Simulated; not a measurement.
TiO$_{2}$ (anatase, I4_1/amd) at seven volumes, PBE in a plane-wave PAW code, shape and atoms relaxed at each. One row is withheld.

```tsv
V (Å³/atom)	P (GPa)	gap on the k-mesh (eV)
10.615	18.05	1.99
10.965	11.50	2.07
11.315	?	?
11.665	0.01	2.14
12.015	-4.91	2.14
12.365	-9.26	2.12
12.715	-13.07	2.10
```

Task: Fit the shown pressures and predict the withheld one.

Result: P = (3/2)B₀(x^(7/2) − x^(5/2))[1 + (3/4)(B′ − 4)(x − 1)] with x = (V₀/V)^(2/3). Least squares on the six rows gives V₀ = 11.665 Å³/atom, B₀ = 171 GPa, B′ = 2.57. At V = 11.315, x = 1.0205 and P = 5.41 GPa. The run itself gave 5.49 GPa.

Task: Do the same for the gap.

Result: A parabola in y = ln(V/V₀) gives E_g = 2.14 + (0.5)y + (-11)y² eV; at y = -0.0305 that is 2.11 eV. The run gave 2.11 eV.

The PBE relaxation kept the symmetry of its start. No spin polarisation was allowed.

Potentials: the later of the program's two PAW sets.
